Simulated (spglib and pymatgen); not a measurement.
Space group Pm-3m (No. 221); a = b = c = 4.019 Å, α = β = γ = 90.00°

```
atom  site  symmetry       x       y       z
----  ----  --------  ------  ------  ------
In      1a      m-3m  0.0000  0.0000  0.0000
Pt      3c    4/mm.m  0.0000  0.5000  0.5000
```

Q: Decompose the zone-centre vibrations into irreducible representations and say which are IR or Raman active.

A: Point group m-3m, 4 atoms in the primitive cell, 12 modes. Γ = 3T1u + T2u. Acoustic: T1u. IR active: 2T1u. Raman active: none. Silent: T2u. (Labels as in phonopy's character tables, standard setting.)

Structure: Materials Project mp-20516, relaxed with DFT. By spglib and pymatgen, symprec 0.01 Å.
